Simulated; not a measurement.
# Energy ranking of InHgO2 structures

Method: DFT PBE, scalar-relativistic, plane waves, PAW. All cells share a 420 eV cutoff and Γ-centred k meshes spaced at most about 0.3 Å⁻¹ (about 0.25 or finer for metals, 2π included). No spin polarisation.

Energies over the elements count from the elements' standard structures at the same level (O₂ as a molecule), with no fitted energy shifts. The references include crystalline Hg.

All energies are static (0 K, no zero-point motion). Larger cells and other orderings weren't all tried, so the list isn't exhaustive. These runs have no spin–orbit coupling, which can matter for Hg. In P4/mmm at 14.9 Å³/atom, P4/mmm at 14.6 Å³/atom, P4/mmm at 15.9 Å³/atom an odd number of electrons in the primitive cell allows no gap without spin; a larger cell or a magnetic state could open one.

Invented guesses were relaxed alike, and ends that match in structure were merged. ΔE counts from the first row. Coordination counts O atoms around Hg and In (those within 1.25 times the shortest such distance or 1.15 times the sum of covalent radii, 1.27 where that leaves under three; a plus sign parts nearer from farther groups; the shortest distance is added where it exceeds 1.18 times the sum of covalent radii). The ends were matched against large subsets of the Crystallography Open Database and the Materials Project, so a missing match doesn't prove that a structure is unreported.

```tsv
#	reached from	type and space group	atoms	Å³/atom	coordination	ΔE (meV/atom)	gap on mesh (eV)	in databases
1	ordered mixture on the cation sites of rock salt	P4/mmm (No. 123)	4	14.9	In 6, Hg 6 from 2.4 Å	0	0.00	no match
2	MnAlIr2 type (P4/mmm)	P4/mmm (No. 123)	4	14.6	In 8, Hg 8 from 3.1 Å	158	0.00	no match
3	perovskite family, infinite layers	P4/mmm (No. 123)	4	15.9	In 8 from 2.7 Å, Hg 4	311	0.00	no match
4	ordered vacancies on the anion sites of perovskite	P4_2/mmc (No. 131)	8	18.7	In 4+4 from 2.8 Å, Hg 2+2	452	0.00	no match
```

The lowest: Space group P4/mmm (No. 123), tetragonal, a = 3.508 Å, c = 4.856 Å. In is surrounded by 6 O at 2.43–2.48 Å; around Hg lie 6 O at 2.43–2.48 Å; around O on its first site lie 2 In at 2.43 Å and 4 Hg at 2.48 Å; O on its second site is surrounded by 2 Hg at 2.43 Å and 4 In at 2.48 Å. Its energy over the elements is −0.54 eV/atom. Whether it is stable depends on the other phases of the system, which aren't compared here. An observed structure of this formula, if there is one, may be missing.

```xyz
4
Lattice="3.5083 0.0000 0.0000 0.0000 3.5083 0.0000 0.0000 0.0000 4.8555" Properties=species:S:1:pos:R:3 pbc="T T T"
In    0.0000    0.0000    0.0000
Hg    1.7541    1.7541    2.4278
O     0.0000    0.0000    2.4278
O     1.7541    1.7541    0.0000
```

The second: Space group P4/mmm (No. 123), tetragonal, a = 2.897 Å, c = 6.941 Å. In is surrounded by 8 O at 2.38 Å, 4 In at 2.90 Å and 2 Hg at 3.47 Å; around Hg lie 4 Hg at 2.90 Å, 8 O at 3.05 Å and 2 In at 3.47 Å; O has 4 In at 2.38 Å, 1 O at 2.42 Å, 4 O at 2.90 Å and 4 Hg at 3.05 Å. Counting O atoms around Hg and In, the first has In 6, Hg 6 from 2.4 Å and the second has In 8, Hg 8 from 3.1 Å. Cells relaxed within their symmetry can be saddle points. Some candidate types were left out of the draw beforehand, so a known form may be missing.
